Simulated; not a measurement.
Input file for the program:

Input:
```yaml
crystal:
  lattice:
    - [6.2811976116, 0.0, 0.0]
    - [0.0, 3.7186142088, 0.0]
    - [0.0, 0.0, 7.1070860472]
  atoms:
    - { symbol: Nb, position: [0.0233901601, 0.25, 0.170706917] }
    - { symbol: Nb, position: [0.9766098399, 0.75, 0.829293083] }
    - { symbol: Nb, position: [0.4766098399, 0.75, 0.670706917] }
    - { symbol: Nb, position: [0.5233901601, 0.25, 0.329293083] }
    - { symbol: Co, position: [0.1509013025, 0.25, 0.5642203972] }
    - { symbol: Co, position: [0.8490986975, 0.75, 0.4357796028] }
    - { symbol: Co, position: [0.3490986975, 0.75, 0.0642203972] }
    - { symbol: Co, position: [0.6509013025, 0.25, 0.9357796028] }
    - { symbol: As, position: [0.281032973, 0.25, 0.8787360698] }
    - { symbol: As, position: [0.718967027, 0.75, 0.1212639302] }
    - { symbol: As, position: [0.218967027, 0.75, 0.3787360698] }
    - { symbol: As, position: [0.781032973, 0.25, 0.6212639302] }
kpoints:
  mp_grid: { grid: [7, 11, 6] }
  band_path:
    path:
      - [[0.0, 0.0, 0.0], [0.5, 0.0, 0.0], [0.5, 0.5, 0.0], [0.0, 0.5, 0.0], [0.0, 0.0, 0.0], [0.0, 0.0, 0.5], [0.5, 0.0, 0.5], [0.5, 0.5, 0.5], [0.0, 0.5, 0.5], [0.0, 0.0, 0.5]]  # Γ-X-S-Y-Γ-Z-U-R-T-Z
      - [[0.5, 0.0, 0.0], [0.5, 0.0, 0.5]]  # X-U
      - [[0.0, 0.5, 0.0], [0.0, 0.5, 0.5]]  # Y-T
      - [[0.5, 0.5, 0.0], [0.5, 0.5, 0.5]]  # S-R
    npoints: 9
hamiltonian:
  xc: r2scan
  pseudopotentials: { kind: paw }
scf:
  n_extra_bands: 24
  convergence: { dr2_threshold: 0.0000000001 }
  occupations: { method: gaussian, width: 0.05 }
checkpoint: { write: metal.run }
output:
  forces: true
  stress: true
  eigenvalues: true
  cutoff_correction: 700 eV
  dos:
    e_range: [-15.0, 12.0]
    de: 0.05
    nscf_kmesh: { grid: [10, 17, 9] }
    projected: { site_lists: { cell: [As, Co, Nb] } }
```

Output (shortened):

```
Pseudopotential: Nb, paw, valence charge 13
Pseudopotential: Co, paw, valence charge 17
Pseudopotential: As, paw, valence charge 15
Functional definition: r2SCAN
Crystal: 12 atoms, lattice volume = 166.003 Å³
Basis set: ecut = 500 eV, 4231 PW (Γ), exchange–correlation on 192×120×216 points (64 copies of the dense FFT grid, shifted against one another)
Bands: 114, of which v1, the nominal top of the filled ones, is band 90 counted from 1 (89 counted from 0)
Symmetry: 8 space group operations
Space group: Pnma (ITA 62), of the structure as read, at distance tolerance 5.5e-5 Å
k-points: 96 of 462
SCF iter   1: F=—  HF=-58244.796446 eV  |F-HF|=—  |Δ(HF+E_count)|=         —  Δρ=4.44e-2  dr2=3.41e0  dr2_τ=2.84e-1  ethr=1.77e-3  ⟨swp⟩=5.6  Hψ=37165  notcnv=0  defer=629
preconditioner: auto → Kerker (q_TF=auto, 2.765 Å⁻¹)
SCF iter   2: F=—  HF=-58245.468983 eV  |F-HF|=—  |Δ(HF+E_count)|=   6.73e-1  Δρ=8.76e-2  dr2=1.02e1  dr2_τ=2.17e-1  ethr=1.77e-3  ⟨swp⟩=2.0  Hψ=15229  notcnv=0  defer=1530  recentre
SCF iter   3: F=—  HF=-58244.867660 eV  |F-HF|=—  |Δ(HF+E_count)|=   6.01e-1  Δρ=1.40e-2  dr2=3.71e-1  dr2_τ=1.61e-3  ethr=1.77e-3  ⟨swp⟩=2.3  Hψ=12945  notcnv=0  defer=1531
SCF iter   4: F=—  HF=-58244.841549 eV  |F-HF|=—  |Δ(HF+E_count)|=   2.61e-2  Δρ=3.82e-3  dr2=1.40e-2  dr2_τ=4.63e-4  ethr=2.06e-4  ⟨swp⟩=2.0  Hψ=13374  notcnv=0  defer=1530
SCF iter   5: F=—  HF=-58244.843447 eV  |F-HF|=—  |Δ(HF+E_count)|=   1.90e-3  Δρ=2.09e-3  dr2=5.41e-3  dr2_τ=4.96e-4  ethr=7.77e-6  ⟨swp⟩=2.0  Hψ=13595  notcnv=0  defer=1530
SCF iter   6: F=—  HF=-58244.843859 eV  |F-HF|=—  |Δ(HF+E_count)|=   4.12e-4  Δρ=9.12e-4  dr2=1.25e-3  dr2_τ=2.62e-5  ethr=3.00e-6  ⟨swp⟩=1.2  Hψ=11030  notcnv=0  defer=1530
SCF iter   7: F=—  HF=-58244.843740 eV  |F-HF|=—  |Δ(HF+E_count)|=   1.19e-4  Δρ=5.68e-4  dr2=4.00e-4  dr2_τ=3.63e-6  ethr=6.96e-7  ⟨swp⟩=2.0  Hψ=16147  notcnv=0  defer=1530
SCF iter   8: F=—  HF=-58244.843746 eV  |F-HF|=—  |Δ(HF+E_count)|=   5.73e-6  Δρ=3.00e-4  dr2=1.27e-4  dr2_τ=5.25e-6  ethr=2.22e-7  ⟨swp⟩=1.0  Hψ=9413  notcnv=0  defer=1530
SCF iter  15: F=-58244.843995 eV  HF=-58244.843995 eV  |F-HF|=2.18e-11  |Δ(HF+E_count)|=  4.37e-11  Δρ=6.43e-8  dr2=4.69e-12  dr2_τ=1.13e-13  ethr=1.00e-12  ⟨swp⟩=8.7  Hψ=51069  notcnv=0
SCF 1 converged in 15 iterations: F = -58244.843995 eV  dr2 = 4.69e-12
NSCF: frozen V_eff on 112 k-points
NSCF: frozen V_eff on 270 k-points
SCF converged after 15 iterations
Free energy (F): -58244.843995 eV
Harris-Foulkes:  -58244.843995 eV  (|F-HF|=2.18e-11)
Internal energy: -58244.832653 eV  (E = F + TS)
E sigma→0 (E₀):  -58244.838324 eV
Entropy (-TS):   -0.011341 eV (-0.945 meV/atom)
Estimated correction to a cutoff of 700 eV: -0.021596 eV
Fermi energy:    19.366481 eV
--- Per-component energies (eV) ---
  E_band       = -1804.035286
  E_kinetic    = 3830.977042
  E_local      = -20825.747484  (includes V_loc(G=0)·N_el)
  E_nonlocal   = -348.893693
  E_hartree    = 9623.559580
  E_xc         = -1614.403225
  E_vxc        = -2216.933028  (∫ρ·V_xc dr)
  E_paw        = -25872.182266  (= ΣΔE_a)
  E_vpaw       = -1627.099145  (= ΣTr[D̂ρ^β])
  E_aug_tail   = 0.000145  (compensation charges beyond the density's cutoff)
  E_vtau       = 136.541933  (kinetic-family band-sum trace: ∫τ·v_τ [+ j·A + Jᵃ·Aᵃ] dr)
  E_ewald      = -23030.362573
  E_core_change = -7.780179  (= ΣΔE_core)
  E_smearing   = -0.011341  (= −TS)
  E_closure    = 0.000000  (closes the sum)
  Σ components = -58244.843995   (vs F -58244.843995, Δ=0.00e0)
  [band-id]    e_kinetic+e_local+e_nonlocal+2·e_hartree+e_vxc+e_vpaw+e_augmentation_tail+e_vtau = -1804.035070   (vs E_band -1804.035286, Δ=2.16e-4)
--- Forces (eV/Å), atoms counted from 1 ---
  atom   1  Nb    -0.00400033     0.00000000     0.00059209
  atom   2  Nb     0.00400033     0.00000000    -0.00059209
  atom   3  Nb     0.00400033     0.00000000     0.00059209
  atom   4  Nb    -0.00400033     0.00000000    -0.00059209
  atom   5  Co     0.00202943     0.00000000     0.00236746
  atom   6  Co    -0.00202943     0.00000000    -0.00236746
  atom   7  Co    -0.00202943     0.00000000     0.00236746
  atom   8  Co     0.00202943     0.00000000    -0.00236746
  atom   9  As    -0.00400803     0.00000000    -0.00428869
  atom  10  As     0.00400803     0.00000000     0.00428869
  atom  11  As     0.00400803     0.00000000    -0.00428869
  atom  12  As    -0.00400803     0.00000000     0.00428869
  max |Σ_I F_I| component: 2.10e-17 eV/Å
--- Stress (GPa, compression-positive) ---
        0.001182       0.000000       0.000000
        0.000000       0.008331       0.000000
        0.000000       0.000000      -0.001692
  P = ⅓ Tr σ = 0.0026 GPa (0.026 kbar)
--- Band table (eV; the first three rows and the last of 96) ---
  k-point 0: bands = ["-78.9896", "-78.9895", "-78.9857", "-78.9857", "-40.9666", "-40.9651", "-40.9634", "-40.9628", "-40.8338", "-40.8329", "-40.8314", "-40.8313", "-40.8110", "-40.8110", "-40.8089", "-40.8085", "-37.9760", "-37.9554", "-37.9229", …
  k-point 1: bands = ["-78.9896", "-78.9895", "-78.9857", "-78.9857", "-40.9665", "-40.9652", "-40.9633", "-40.9628", "-40.8337", "-40.8329", "-40.8314", "-40.8313", "-40.8110", "-40.8110", "-40.8089", "-40.8085", "-37.9749", "-37.9573", "-37.9211", …
  k-point 2: bands = ["-78.9896", "-78.9895", "-78.9857", "-78.9857", "-40.9662", "-40.9655", "-40.9632", "-40.9630", "-40.8335", "-40.8331", "-40.8314", "-40.8313", "-40.8110", "-40.8110", "-40.8088", "-40.8086", "-37.9717", "-37.9618", "-37.9171", …
  k-point 95: bands = ["-78.9878", "-78.9878", "-78.9873", "-78.9873", "-40.9642", "-40.9642", "-40.9639", "-40.9639", "-40.8360", "-40.8360", "-40.8359", "-40.8359", "-40.8083", "-40.8083", "-40.8077", "-40.8077", "-37.9394", "-37.9394", "-37.9311", …
```

Cost: around 700 core-seconds (rough) on shared cores.

The first step of the workflow began from a Materials Project structure, measured or hypothetical; the Crystallography Open Database files this formula in space group No. 62, but the cells were not matched. Whether it is the stable phase at ambient conditions was not checked. The cell was relaxed with r²SCAN under the symmetry of its start; its stability against distortions is not shown here. The run is not spin-polarised. Spin–orbit coupling is left out wherever it is not named.

Potentials: the later of the program's two PAW sets.

The program is a plane-wave DFT code.
